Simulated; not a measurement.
# Na₃LiCuPCO₇ — quadrupolar parameters

The cell is a Materials Project structure (computed, not necessarily an observed phase), taken as it stands.

```cif
data_structure
_symmetry_space_group_name_H-M 'P 1'
_symmetry_Int_Tables_number 1
_cell_length_a 5.1593
_cell_length_b 6.4357
_cell_length_c 9.8790
_cell_angle_alpha 90.000
_cell_angle_beta 90.442
_cell_angle_gamma 90.000
_cell_volume 328.01
loop_
_atom_site_label
_atom_site_type_symbol
_atom_site_fract_x
_atom_site_fract_y
_atom_site_fract_z
_atom_site_occupancy
Na1 Na 0.77122 0.75000 0.91123 1
Na2 Na 0.24347 0.01667 0.75997 1
Na3 Na 0.24347 0.48333 0.75997 1
Na4 Na 0.75653 0.51667 0.24003 1
Na5 Na 0.75653 0.98333 0.24003 1
Na6 Na 0.22878 0.25000 0.08877 1
Li7 Li 0.00000 0.00000 0.50000 1
Li8 Li 0.00000 0.50000 0.50000 1
Cu9 Cu 0.71999 0.25000 0.66533 1
Cu10 Cu 0.28001 0.75000 0.33467 1
P11 P 0.65636 0.75000 0.59217 1
P12 P 0.34364 0.25000 0.40784 1
C13 C 0.73210 0.25000 0.95364 1
C14 C 0.26790 0.75000 0.04636 1
O15 O 0.26642 0.75000 0.91380 1
O16 O 0.51045 0.25000 0.88916 1
O17 O 0.95053 0.25000 0.88914 1
O18 O 0.77076 0.94401 0.66947 1
O19 O 0.77076 0.55599 0.66947 1
O20 O 0.22171 0.25000 0.55317 1
O21 O 0.35782 0.75000 0.59244 1
O22 O 0.64218 0.25000 0.40756 1
O23 O 0.77829 0.75000 0.44683 1
O24 O 0.22924 0.05599 0.33053 1
O25 O 0.22924 0.44401 0.33053 1
O26 O 0.04947 0.75000 0.11086 1
O27 O 0.48955 0.75000 0.11084 1
O28 O 0.73358 0.25000 0.08620 1
```

Sites (sets of like atoms) are named by element and the number of their first atom in this list.

The numbers come from a DFT calculation (r2SCAN, plane waves and PAW, scalar-relativistic, 500 eV cutoff, Γ-centred 4×3×2 k-points, Fermi–Dirac smearing 0.02 eV).

Conventions: |V_zz| ≥ |V_yy| ≥ |V_xx|, η = (V_xx − V_yy)/V_zz, C_Q = eQV_zz/h. ν_Q = 3|C_Q|/[2I(2I − 1)].

²³Na: I = 3/2, Q = 104.0 mb; ⁷Li: I = 3/2, Q = -40.10 mb; ⁶³Cu: I = 3/2, Q = -220.0 mb; O-17: I = 5/2, Q = -25.58 mb. Nuclear quadrupole moments: year-2017 set (Pyykkö).

Problem. Which values are expected at the nuclei?

Solution. 

```
site  atoms (order as listed)                                                              first shell  C_Q (MHz)     η  ν_Q (MHz)
 Na1                     1, 6                                                       6 O at 2.43–2.70 Å       4.47  0.08       2.23
 Na2               2, 3, 4, 5                  7 O at 2.29–2.91 Å; also 1 Li at 2.85 Å, 1 Na at 3.00 Å       1.51  0.53      0.756
  Li                     7, 8                                   4 O at 2.04–2.09 Å; also 2 O at 2.61 Å     -0.185  0.53      0.093
  Cu                    9, 10                       2 O at 1.99 Å, angle 165°; also 5 O at 2.47–2.82 Å      -45.6  0.56       22.8
 O15                   15, 28                  1 C at 1.31 Å, 3 Na at 2.29–2.55 Å; also 1 Na at 2.60 Å      -7.83  0.78       1.17
 O16                   16, 27                  1 C at 1.30 Å; also 3 Na at 2.40–2.46 Å, 1 Cu at 2.47 Å      -7.65  0.86       1.15
 O17                   17, 26                  1 C at 1.30 Å; also 3 Na at 2.43–2.49 Å, 1 Cu at 2.50 Å      -7.61  0.98       1.14
 O18           18, 19, 24, 25  1 P at 1.58 Å, 1 Cu at 1.99 Å, 1 Li at 2.09 Å; also 3 Na at 2.63–2.91 Å      -5.82  0.15      0.872
 O20                   20, 23  1 P at 1.57 Å, 2 Li at 2.04 Å; also 2 Na at 2.54 Å, 2 Cu at 2.79–2.82 Å      -5.48  0.05      0.822
 O21                   21, 22       1 P at 1.54 Å; also 2 Na at 2.46 Å, 1 Cu at 2.57 Å, 2 Li at 2.61 Å      -5.39  0.13      0.809
```

At O18 and O20 V_zz points along its shortest bond, to P (within 9°) in each case. At O21 V_zz points along its bond to P (within 1°).

P, C have no stable isotope with a ground-state quadrupole moment in the table, so these sites are left out.

At this cell the principal stresses reach 6 GPa in size with r2SCAN, which can matter for small gradients. The largest force is 1.0 eV/Å, so the atoms aren't at the calculated equilibrium and relaxing them would move these values. Semilocal functionals underestimate gradients at Cu(I) with two or three neighbours, in Cu₂O by a fifth to nearly a half. With these PAW files V_zz is typically within 2 to 3 % of all-electron values, but misses above 10 % occur on Li. Where η is near 1 the sign of V_zz means little.

Hardware: 1 thread of Arm Neoverse V2 (aarch64; 8 cores open to the job, memory cap 2.5 GiB, no GPU), a shared host with a load of 0.5 a core. Wall time 2.1 min, CPU time 2.1 min, peak memory 1.4 GiB.
